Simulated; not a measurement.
Li$_{2}$O (anti-fluorite, space group No. 225), the unnamed program at the PBE level (PAW), all energies at zero smearing, with the estimated change up to a 700 eV cutoff added, with one set of potentials and settings (totals compare only within such a set). Cell of 3 atoms (1 O, 2 Li): -979.869 eV.

```csv
element,reference phase,E (eV/atom)
O,"C2/m, 4 atoms in the cell, spin-polarised",-565.0000
Li,"Fm-3m, 1 atoms in the cell",-204.6902
```

Formation energy per atom, worked out: (-979.869 − 1×(-565.0000) − 2×(-204.6902))/3 = -1.829 eV/atom (-177 kJ per mol of atoms), at 0 K, without zero-point energy or fitted corrections.

The PBE relaxation kept the symmetry of its start. The volume moved by -18 % from the start of the relaxation. The volume fell by over 15 % from the filed cell, which may lack light atoms or belong to other conditions. The references are the lowest solids computed at this level, not always the standard phases (solids in place of the gases).

Potentials: the later of the program's two PAW sets.
